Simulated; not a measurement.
With r²SCAN (plane waves, PAW), Si in the hexagonal phase (P6_3/mmc; Si on 4f) relaxes to a = 3.832 Å, c = 6.341 Å. Si has 4 nearest neighbours from 2.35 Å (tetrahedral).

The Kohn–Sham gap is 0.61 eV (indirect). The valence maximum lies at Γ and the conduction minimum at M (3 equivalent valleys). The screened hybrid HSE06 puts the gap at 0.97 eV. The electron mass is 0.11, 1.1, 1.1 mₑ (principal values).

An equation-of-state fit gives a bulk modulus of 967 kbar. The relaxed-ion elastic constants in GPa are C11 = 199, C12 = 53.2, C13 = 35.6, C33 = 226, C44 = 53.5. The elastic constants imply a Debye temperature near 655 K. Perturbation theory gives ε∞ = 11.4 (xx = yy), 12.4 (zz). The phonon dispersion is stable (no imaginary branch). The highest mode at Γ lies at 63.7 meV.

The workflow started from a Materials Project entry (that database holds measured and hypothetical structures alike); the Crystallography Open Database copy checked does not list it. It is not the phase usual at ambient conditions (space group No. 227). The cell was relaxed with r²SCAN under the symmetry of its start.

Potentials: the earlier of the program's two PAW sets. The files were generated under PBE; for other functionals the program regenerates the frozen cores, and for LDA and PBEsol the local potential too.
